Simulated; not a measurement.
Problem. KF (CsCl type, Pm-3m) is relaxed with LDA in a plane-wave PAW code. What lattice parameters of the conventional cell result?

Solution. a = 3.083 Å.

Problem. Is it a metal or does it have a gap at this level?

Solution. A gap of 7.22 eV.

The workflow started from a Materials Project entry (that database holds measured and hypothetical structures alike); the Crystallography Open Database copy checked does not list it. It is not the phase usual at ambient conditions (space group No. 225). The cell was relaxed with LDA under the symmetry of its start; phonons on a q-mesh show no instability.

Potentials: the later of the program's two PAW sets.
